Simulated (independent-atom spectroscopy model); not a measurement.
## Cr₂N: X-ray fluorescence

Material: Cr₂N, density 6.55 g/cm³ (from a cell in the Crystallography Open Database). Calculated with the Sherman equation for a thick sample under monochromatic light: primary fluorescence only, ideal detector. Only a fixed set of main lines is modelled (Kα, Kβ; from Sc Lℓ, Lη, Lα, Lβ1-4,6,15, Lγ1-3; from Gd Mα and Mβ, which are rough), and Siegbahn partners within 80 eV are merged at their weighted mean. Lines under 1 keV or 0.3 % are left out.

Input settings:

```yaml
task: "xrf"
elements: ["Cr", "N"]
counts: [2, 1]
density: 6.55   # g/cm^3
photon_energy: 17.479   # keV
incidence_angle: 60   # deg
take_off_angle: 40   # deg
```

Conditions: 17.479 keV photons, incidence 60°, take-off 40° from the surface.

```csv
energy (keV),assignment,relative intensity,depth (μm)
5.412,"Cr Kα1,2",100.0,9.9
5.947,"Cr Kβ1,3",15.8,12
```

The depth is the 1/e sampling depth of each line in this geometry.

No peak is listed for N: its lines are not excited, lie outside the range or fall under the cut.
